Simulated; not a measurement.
Ca3BiP (anti-perovskite, space group No. 221) at seven volumes, plane-wave PAW r²SCAN, scaled uniformly. One row is withheld.

```tsv
V (Å³/atom)	P (GPa)	gap on the k-mesh (eV)
28.762	4.52	0.83
29.710	?	?
30.658	1.28	0.72
31.606	-0.01	0.64
32.555	-1.12	0.56
33.503	-2.08	0.49
34.451	-2.92	0.42
```

Q: Fit the shown pressures and predict the withheld one.

A: P = (3/2)B₀(x^(7/2) − x^(5/2))[1 + (3/4)(B′ − 4)(x − 1)] with x = (V₀/V)^(2/3). Least squares on the six rows gives V₀ = 31.600 Å³/atom, B₀ = 40.0 GPa, B′ = 3.91. At V = 29.710, x = 1.0420 and P = 2.78 GPa. The run itself gave 2.78 GPa.

Q: Do the same for the gap.

A: A parabola in y = ln(V/V₀) gives E_g = 0.64 + (-2.3)y + (-3)y² eV; at y = -0.0617 that is 0.77 eV. The run gave 0.81 eV. On compression the gap rises from 0.72 to 0.81 eV, then only to 0.83 eV at the smallest volume. Such a kink is expected when another band or k-point takes over a band edge, and one parabola can't follow it; the shown rows alone don't reveal where it lies. These gaps are read on a 5×5×5 k-mesh, so the true band edges may lie between its points.

Space group Pm-3m (anti-perovskite). The workflow started from a Materials Project entry (that database holds measured and hypothetical structures alike); the Crystallography Open Database copy checked does not list it. Whether it is the stable phase at ambient conditions was not checked. The r²SCAN relaxation kept the symmetry of its start; its stability against distortions is not shown here. Scalar-relativistic: spin–orbit coupling is off unless named, which matters more the heavier the elements.

Potentials: the later of the program's two PAW sets.
